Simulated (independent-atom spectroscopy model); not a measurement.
Calculated for a thin film: kinematic factor at the mean atomic weight, Rutherford cross section in the laboratory frame with L'Ecuyer screening, area = atoms × cross section. Energy loss, isotope splitting and nuclear resonances are left out, resolution is ideal, and atoms about as light as the ion give no peak. Conditions: 2 MeV ⁴He ions, scattering angle 170°.

**Question.** Which composition gives this spectrum?

| energy (keV) | relative intensity |
| --- | --- |
| 1557 | 24.2 |
| 1607 | 58.9 |
| 1787 | 100.0 |

In this model the signal per atom, relative to the largest, is 0.242 for the peak at 1557, 0.295 for the peak at 1607, 1.00 for the peak at 1787.

A. PrCuGe₂
B. PrCu₂Ge₂
C. PrCuGe
D. Pr₂Cu₂Ge

**Answer.** A. Assignments: 1557 Cu, 1607 Ge, 1787 Pr. Intensity over signal per atom gives Cu 24.2/0.242 ≈ 100, Ge 58.9/0.295 ≈ 200, Pr 100.0/1.00 ≈ 100, in the ratio 1 : 2 : 1.
